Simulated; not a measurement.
Input:

Input:
```yaml
crystal:
  lattice:
    - [-3.974642396, 3.974642396, 2.3331123325]
    - [3.974642396, -3.974642396, 2.3331123325]
    - [3.974642396, 3.974642396, -2.3331123325]
  atoms:
    - { symbol: Cd, position: [0.75, 0.25, 0.5] }
    - { symbol: Cd, position: [0.0, 0.0, 0.0] }
    - { symbol: As, position: [0.375, 0.5663984067, 0.6913984067] }
    - { symbol: As, position: [0.3163984067, 0.125, 0.6913984067] }
    - { symbol: As, position: [0.875, 0.6836015933, 0.3086015933] }
    - { symbol: As, position: [0.4336015933, 0.625, 0.3086015933] }
kpoints:
  mp_grid: { grid: [7, 7, 7] }
basis: { xc_grid: 2 }
hamiltonian:
  xc: pbesol
  pseudopotentials: { kind: paw }
scf:
  occupations: { method: gaussian, width: 0.01 }
relax:
  f_tol: 0.002
  max_steps: 60
  cell: { stress_tol: 0.008 }
output: { eigenvalues: true }
```

Output (shortened):

```
Pseudopotential: Cd, paw, valence charge 20
Pseudopotential: As, paw, valence charge 15
Functional definition: PBEsol
Crystal: 6 atoms, lattice volume = 147.432 Å³
Basis set: ecut = 420 eV, 2907 PW (Γ), exchange–correlation on 90×90×90 points (8 copies of the dense FFT grid, shifted against one another)
Bands: 60, of which v1, the nominal top of the filled ones, is band 50 counted from 1 (49 counted from 0)
Symmetry: 8 space group operations
Space group: I4122 (ITA 98), of the structure as read, at distance tolerance 5.3e-5 Å
k-points: 40 of 343 (time reversal used)
SCF iter   1: F=—  HF=-35620.497247 eV  |F-HF|=—  |Δ(HF+E_count)|=         —  Δρ=3.47e-3  dr2=1.82e-2  ethr=1.77e-3  ⟨swp⟩=6.1  Hψ=8277  notcnv=0  defer=1
preconditioner: auto → Resta (q_TF=auto, 2.557 Å⁻¹)
SCF iter   2: F=—  HF=-35620.492476 eV  |F-HF|=—  |Δ(HF+E_count)|=   4.77e-3  Δρ=1.42e-3  dr2=3.81e-3  ethr=1.82e-5  ⟨swp⟩=3.1  Hψ=5016  notcnv=0  defer=112
SCF iter   3: F=—  HF=-35620.491767 eV  |F-HF|=—  |Δ(HF+E_count)|=   7.09e-4  Δρ=5.47e-4  dr2=6.34e-4  ethr=3.81e-6  ⟨swp⟩=2.0  Hψ=2827  notcnv=0  defer=112
SCF iter   4: F=—  HF=-35620.491710 eV  |F-HF|=—  |Δ(HF+E_count)|=   5.68e-5  Δρ=1.21e-4  dr2=2.00e-5  ethr=6.34e-7  ⟨swp⟩=2.0  Hψ=3456  notcnv=0  defer=112
SCF iter   5: F=—  HF=-35620.491721 eV  |F-HF|=—  |Δ(HF+E_count)|=   1.12e-5  Δρ=5.68e-5  dr2=4.36e-6  ethr=2.00e-8  ⟨swp⟩=2.0  Hψ=3968  notcnv=0  defer=112
SCF iter   6: F=—  HF=-35620.491724 eV  |F-HF|=—  |Δ(HF+E_count)|=   3.02e-6  Δρ=1.22e-5  dr2=2.62e-7  ethr=4.36e-9  ⟨swp⟩=2.0  Hψ=3968  notcnv=0  defer=112
SCF iter   7: F=-35620.491725 eV  HF=-35620.491725 eV  |F-HF|=1.22e-8  |Δ(HF+E_count)|=   2.99e-7  Δρ=3.74e-6  dr2=2.67e-8  ethr=1.00e-10  ⟨swp⟩=8.6  Hψ=9478  notcnv=0
SCF 1 converged in 7 iterations: F = -35620.491725 eV  dr2 = 2.67e-8
relax step   1: F+E_penalty+E_count = -35620.49172465 eV  Δ(F+E_penalty+E_count) = +0.000e0 eV  max|allowed force component| = 1.386e-3 eV/Å  Δτ_max = 0.0000 Å  P = +0.006 GPa  Ω = 147.432 Å³  (7 SCF iters, dr2 threshold 1.00e-7 eV, accepted)
Crystal: 6 atoms, lattice volume = 147.460 Å³
iter 1 solved again at ethr=1.33e-9 eV; its pass at ethr=3.10e-3 eV (dr2=1.33e-6 eV) is discarded
SCF iter   1: F=—  HF=-35620.491726 eV  |F-HF|=—  |Δ(HF+E_count)|=         —  Δρ=2.42e-5  dr2=6.14e-7  ethr=1.33e-9  ⟨swp⟩=3.0  Hψ=9862  notcnv=0
preconditioner: auto → Resta (q_TF=auto, 2.557 Å⁻¹)
SCF iter   2: F=—  HF=-35620.491726 eV  |F-HF|=—  |Δ(HF+E_count)|=   7.36e-8  Δρ=1.44e-5  dr2=2.50e-7  ethr=6.14e-10  ⟨swp⟩=1.0  Hψ=2400  notcnv=0
SCF iter   3: F=—  HF=-35620.491726 eV  |F-HF|=—  |Δ(HF+E_count)|=   1.20e-8  Δρ=1.64e-6  dr2=5.25e-9  ethr=2.50e-10  ⟨swp⟩=2.0  Hψ=2885  notcnv=0
SCF iter   4: F=—  HF=-35620.491726 eV  |F-HF|=—  |Δ(HF+E_count)|=   2.90e-9  Δρ=5.44e-7  dr2=6.03e-10  ethr=1.00e-12  ⟨swp⟩=4.0  Hψ=8539  notcnv=0
SCF iter   5: F=-35620.491726 eV  HF=-35620.491726 eV  |F-HF|=1.09e-10  |Δ(HF+E_count)|=  2.91e-11  Δρ=2.56e-7  dr2=1.39e-10  ethr=1.00e-12  ⟨swp⟩=4.0  Hψ=8232  notcnv=0
SCF 2 converged in 5 iterations: F = -35620.491726 eV  dr2 = 1.39e-10
relax step   2: F+E_penalty+E_count = -35620.49172623 eV  Δ(F+E_penalty+E_count) = -1.578e-6 eV  max|allowed force component| = 3.910e-4 eV/Å  Δτ_max = 0.0002 Å  P = -0.001 GPa  Ω = 147.460 Å³  energy of the carried Pulay correction = -4.506e-6 eV  (5 SCF …
Crystal: 6 atoms, lattice volume = 147.460 Å³
iter 1 solved again at ethr=6.85e-8 eV; its pass at ethr=3.10e-3 eV (dr2=6.85e-5 eV) is discarded
SCF iter   1: F=—  HF=-35620.491717 eV  |F-HF|=—  |Δ(HF+E_count)|=         —  Δρ=5.82e-7  dr2=3.08e-10  ethr=6.85e-8  ⟨swp⟩=3.0  Hψ=14458  notcnv=0
preconditioner: auto → Resta (q_TF=auto, 2.557 Å⁻¹)
SCF iter   2: F=—  HF=-35620.491728 eV  |F-HF|=—  |Δ(HF+E_count)|=   1.14e-5  Δρ=3.17e-7  dr2=8.77e-11  ethr=1.00e-12  ⟨swp⟩=3.3  Hψ=6296  notcnv=0
SCF iter   3: F=—  HF=-35620.491728 eV  |F-HF|=—  |Δ(HF+E_count)|=  9.46e-11  Δρ=1.68e-7  dr2=3.70e-11  ethr=1.00e-12  ⟨swp⟩=1.0  Hψ=2400  notcnv=0
SCF iter   4: F=—  HF=-35620.491728 eV  |F-HF|=—  |Δ(HF+E_count)|=  5.82e-11  Δρ=4.39e-8  dr2=4.70e-12  ethr=1.00e-12  ⟨swp⟩=1.0  Hψ=2400  notcnv=0
SCF iter   5: F=-35620.491728 eV  HF=-35620.491728 eV  |F-HF|=7.28e-12  |Δ(HF+E_count)|=  7.28e-12  Δρ=2.42e-8  dr2=1.06e-12  ethr=1.00e-12  ⟨swp⟩=4.5  Hψ=8411  notcnv=0
SCF 3 converged in 5 iterations: F = -35620.491728 eV  dr2 = 1.06e-12
relax step   3: F+E_penalty+E_count = -35620.49172797 eV  Δ(F+E_penalty+E_count) = -1.733e-6 eV  max|allowed force component| = 3.910e-4 eV/Å  Δτ_max = 0.0000 Å  P = -0.001 GPa  Ω = 147.460 Å³  stress off target by 1.01e-3 GPa  SCF on the basis re-selected at …
basis re-selected at this cell: Δ(F+E_penalty+E_count) = -1.733e-6 eV, ΔP = +0.000 GPa vs the last step
the relaxation is at rest under the 8 symmetry operations that the run kept from its start: a minimum is not shown …
SCF converged after 5 iterations
Stability not checked: this state was not tested for a lower state beside it, because too few of the mixer's solves of this state at the end of the SCF gave a …
Free energy (F): -35620.491728 eV
Harris-Foulkes:  -35620.491728 eV  (|F-HF|=7.28e-12)
Internal energy: -35620.491728 eV  (E = F + TS)
E sigma→0 (E₀):  -35620.491728 eV
Fermi energy:    9.218606 eV
--- Per-component energies (eV) ---
  E_band       = -1951.812275
  E_kinetic    = 1421.727187
  E_local      = -14896.409594  (includes V_loc(G=0)·N_el)
  E_nonlocal   = -2600.613585
  E_hartree    = 7517.780541
  E_xc         = -665.448658
  E_vxc        = -758.720884  (∫ρ·V_xc dr)
  E_paw        = -15198.600121  (= ΣΔE_a)
  E_vpaw       = -153.356597  (= ΣTr[D̂ρ^β])
  E_aug_tail   = 0.000055  (compensation charges beyond the density's cutoff)
  E_ewald      = -11203.477187
  E_core_change = 4.549634  (= ΣΔE_core)
  E_smearing   =  0.000000  (= −TS)
  E_closure    =  0.000000  (closes the sum)
  Σ components = -35620.491728   (vs F -35620.491728, Δ=0.00e0)
  [band-id]    e_kinetic+e_local+e_nonlocal+2·e_hartree+e_vxc+e_vpaw+e_augmentation_tail = -1951.812338   (vs E_band -1951.812275, Δ=-6.28e-5)
--- Forces (eV/Å), atoms counted from 1 ---
  atom   1  Cd     0.00000000     0.00000000     0.00000000
  atom   2  Cd     0.00000000     0.00000000     0.00000000
  atom   3  As    -0.00039096     0.00000000     0.00000000
  atom   4  As     0.00000000    -0.00039096     0.00000000
  atom   5  As     0.00039096     0.00000000     0.00000000
  atom   6  As     0.00000000     0.00039096     0.00000000
  max |Σ_I F_I| component: 1.21e-16 eV/Å
--- Stress (GPa, compression-positive) ---
       -0.001010       0.000000       0.000000
        0.000000      -0.001010       0.000000
        0.000000       0.000000      -0.000530
  P = ⅓ Tr σ = -0.0009 GPa (-0.009 kbar)
--- Band table (eV; the first three rows and the last of 40) ---
  k-point 0: bands = ["-93.0321", "-93.0321", "-54.1248", "-54.1247", "-54.1242", "-54.1242", "-54.1183", "-54.1183", "-26.2281", "-26.1856", "-26.1834", "-26.1834", "-26.1363", "-26.1266", "-26.1266", "-26.1021", "-26.1021", "-26.0888", "-26.0859", …
  k-point 1: bands = ["-93.0321", "-93.0321", "-54.1248", "-54.1247", "-54.1242", "-54.1242", "-54.1183", "-54.1183", "-26.2279", "-26.1854", "-26.1835", "-26.1832", "-26.1362", "-26.1267", "-26.1265", "-26.1022", "-26.1022", "-26.0888", "-26.0859", …
  k-point 2: bands = ["-93.0321", "-93.0321", "-54.1248", "-54.1247", "-54.1242", "-54.1242", "-54.1183", "-54.1183", "-26.2274", "-26.1852", "-26.1836", "-26.1827", "-26.1361", "-26.1269", "-26.1263", "-26.1024", "-26.1022", "-26.0886", "-26.0859", …
  k-point 39: bands = ["-93.0321", "-93.0321", "-54.1248", "-54.1248", "-54.1243", "-54.1241", "-54.1184", "-54.1182", "-26.2259", "-26.1843", "-26.1826", "-26.1826", "-26.1358", "-26.1266", "-26.1266", "-26.1027", "-26.1027", "-26.0881", "-26.0861", …
--- Relaxed structure (2 steps of the walk, 2 accepted, 1 SCFs on fresh bases) ---
  F+E_penalty+E_count = -35620.49172797 eV   max|allowed force component| = 3.910e-4 eV/Å   (the final SCF, on the basis selected at the relaxed cell)
  cell:  # Å, volume = 147.4603 Å³
    - [-3.975802437182907, 3.975802437182907, 2.3321980722550464]
    - [3.975802437182907, -3.975802437182907, 2.3321980722550464]
    - [3.975802437182907, 3.975802437182907, -2.3321980722550464]
  atoms:
    - { symbol: Cd, position: [0.75, 0.25, 0.49999999999999994] }
    - { symbol: Cd, position: [0.0, 0.0, 0.0] }
    - { symbol: As, position: [0.375, 0.5663785616352386, 0.6913785616352386] }
    - { symbol: As, position: [0.31637856163523864, 0.12499999999999997, 0.6913785616352386] }
    - { symbol: As, position: [0.8750000000000001, 0.6836214383647614, 0.3086214383647613] }
    - { symbol: As, position: [0.43362143836476136, 0.625, 0.3086214383647613] }
```

Cost: very roughly 80 core-seconds on shared cores.

Space group I4_122. The first step of the workflow began from a Materials Project structure, measured or hypothetical; the Crystallography Open Database copy checked does not list it. Whether it is the stable phase at ambient conditions was not checked. The cell was relaxed with PBEsol under the symmetry of its start; its stability against distortions is not shown here. Scalar-relativistic: spin–orbit coupling is off unless named, which matters more the heavier the elements.

Potentials: the later of the program's two PAW sets.

The program is a plane-wave DFT code.
